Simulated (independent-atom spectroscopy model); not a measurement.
X-ray reflectivity of VO₂ / Si

Model calculation of the specular X-ray reflectivity by Parratt recursion with Névot-Croce roughness and Henke factors; no beam divergence or background; θ is the grazing angle of incidence, not 2θ. Photon energy 8047.8 eV; layers from the top.

```tsv
layer	density (g/cm³)	thickness (nm)	roughness of its top (nm)
VO₂	3.94	10.6	0.26
Si	2.33	substrate	0.27
```

| θ (°) | log₁₀ R |
| --- | --- |
| 0.1 | -0.02 |
| 0.15 | -0.03 |
| 0.2 | -0.06 |
| 0.25 | -0.28 |
| 0.3 | -0.56 |
| 0.35 | -0.92 |
| 0.4 | -1.39 |
| 0.45 | -1.96 |
| 0.5 | -2.48 |
| 0.55 | -2.47 |
| 0.6 | -2.36 |
| 0.65 | -2.36 |
| 0.7 | -2.48 |
| 0.75 | -2.70 |
| 0.8 | -3.03 |
| 0.85 | -3.42 |
| 0.9 | -3.60 |
| 0.95 | -3.44 |
| 1 | -3.31 |
| 1.05 | -3.28 |
| 1.1 | -3.36 |
| 1.15 | -3.54 |
| 1.2 | -3.82 |
| 1.25 | -4.17 |
| 1.3 | -4.31 |
| 1.35 | -4.15 |
| 1.4 | -3.99 |
| 1.45 | -3.93 |
| 1.5 | -3.97 |
| 1.55 | -4.11 |
| 1.6 | -4.36 |
| 1.65 | -4.68 |
| 1.7 | -4.87 |
| 1.75 | -4.73 |
| 1.8 | -4.55 |
| 1.85 | -4.46 |
| 1.9 | -4.47 |
| 1.95 | -4.58 |
| 2 | -4.79 |
| 2.05 | -5.09 |
| 2.1 | -5.33 |
| 2.15 | -5.25 |
| 2.2 | -5.05 |
| 2.25 | -4.93 |
| 2.3 | -4.91 |
| 2.35 | -4.98 |
| 2.4 | -5.16 |
| 2.45 | -5.43 |
| 2.5 | -5.72 |
| 2.55 | -5.72 |
| 2.6 | -5.52 |
| 2.65 | -5.37 |
| 2.7 | -5.32 |
| 2.75 | -5.36 |
| 2.8 | -5.51 |
| 2.85 | -5.75 |
| 2.9 | -6.05 |
| 2.95 | -6.15 |
| 3 | -5.98 |
| 3.05 | -5.80 |

The reflectivity stays below one half from 0.3° on. Away from its ends the grid shows 7 minima deeper than 0.02 in log₁₀ R, and log₁₀ R is -5.8 at 3.05°.
